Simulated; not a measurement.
A starting guess for Pt:

```
CELL_PARAMETERS angstrom
      2.56452     0.00000     0.00000
      0.00000     2.56452     0.00000
      0.00000     0.00000     2.56452
ATOMIC_POSITIONS crystal
  Pt 0.00000 0.00000 0.00000
```

Question: What pressure does PBE in a plane-wave PAW code find here?

Answer: 15.2 GPa.

Question: Cell and atoms are relaxed under the start's symmetry. What changes?

Answer: The volume grows by 7.1 % and the energy changes by -52 meV/atom; space group Pm-3m. Structure at the end of this first relaxation, on a coarse k-mesh:
```
CELL_PARAMETERS angstrom
      2.62345     0.00000     0.00000
      0.00000     2.62345     0.00000
      0.00000     0.00000     2.62345
ATOMIC_POSITIONS crystal
  Pt 0.00000 0.00000 0.00000
```

The cell is a constructed one: a structure type filled with these elements; neither database checked (COD, Materials Project) lists it. It is not the phase usual at ambient conditions (space group No. 225). The PBE relaxation kept the symmetry of its start; whether a distortion lowers the energy is not shown. The run is not spin-polarised. Scalar-relativistic: spin–orbit coupling is off unless named, which matters more the heavier the elements.

Potentials: the earlier of the program's two PAW sets.
